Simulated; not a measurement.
La2SeO2 (space group P-3m1)

```yaml
crystal:
  lattice:
    - [4.09304, 0.00000, 0.00000]
    - [-2.04652, 3.54468, 0.00000]
    - [0.00000, 0.00000, 7.17145]
  atoms:
    - { symbol: La, position: [0.66667, 0.33333, 0.71153] }
    - { symbol: La, position: [0.33333, 0.66667, 0.28847] }
    - { symbol: Se, position: [0.00000, 0.00000, 0.00000] }
    - { symbol: O, position: [0.66667, 0.33333, 0.37636] }
    - { symbol: O, position: [0.33333, 0.66667, 0.62364] }
```

The slice is a (-1 1 0 2) plane (indices of the conventional cell) through the point (0.667, 0.333, 0.376) (fractional), spanned by u = [110] and v = [1 -1 1] in vectors of this cell: u (4.09 Å) and v (10.08 Å, at 90° to u). It covers one period; positions are fractions (u, v).

Computed with r2SCAN (plane waves to 500 eV, PAW, scalar-relativistic). k mesh 9×9×5. These are valence fields of a PAW run, semicore shells included where kept as valence: close to a nucleus they are smooth pseudo fields. La2SeO2 is run without spin polarisation. La2SeO2 was relaxed with its symmetry unable to fall.

Question: Sketch the electron localisation function (ELF) on this plane as a map.

Answer: 
```
v \ u  0.00  0.10  0.20  0.30  0.40  0.50  0.60  0.70  0.80  0.90
-----  ----  ----  ----  ----  ----  ----  ----  ----  ----  ----
0.88   0.10  0.08  0.05  0.05  0.16  0.26  0.16  0.05  0.05  0.08
0.75   0.33  0.20  0.15  0.55  0.77  0.79  0.77  0.55  0.15  0.20
0.62   0.04  0.04  0.09  0.31  0.57  0.64  0.57  0.31  0.09  0.04
0.50   0.60  0.48  0.14  0.12  0.45  0.61  0.45  0.12  0.14  0.48
0.38   0.30  0.13  0.07  0.43  0.76  0.80  0.76  0.43  0.07  0.13
0.25   0.02  0.03  0.28  0.67  0.81  0.82  0.81  0.67  0.28  0.03
0.12   0.21  0.13  0.05  0.15  0.41  0.50  0.41  0.15  0.05  0.13
0.00      x     x  0.75  0.15  0.14  0.34  0.14  0.15  0.75     x
```

Values: electron localisation function (ELF). Points within 0.5 Å of a nucleus are blanked (x), as the pseudised field means little there.
